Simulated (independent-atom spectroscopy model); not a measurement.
**Sm₂NbInO₇: ion backscattering**

Material: Sm₂NbInO₇, density 6.813 g/cm³ (from a DFT-relaxed cell). Simulated ion backscattering from a thin film (Rutherford cross sections with L'Ecuyer screening, mean atomic weights, no energy loss or resonances); ideal resolution, and atoms about as light as the ion give no peak.

Conditions: 2 MeV ⁴He ions, scattering angle 160°.

| energy (keV) | assignment | relative intensity | kinematic factor | cross section (b/sr) |
| --- | --- | --- | --- | --- |
| 742 | O | 5.2 | 0.3708 | 0.0780 |
| 1692 | Nb | 21.9 | 0.8460 | 2.29 |
| 1747 | In | 31.3 | 0.8735 | 3.27 |
| 1804 | Sm | 100.0 | 0.9019 | 5.22 |
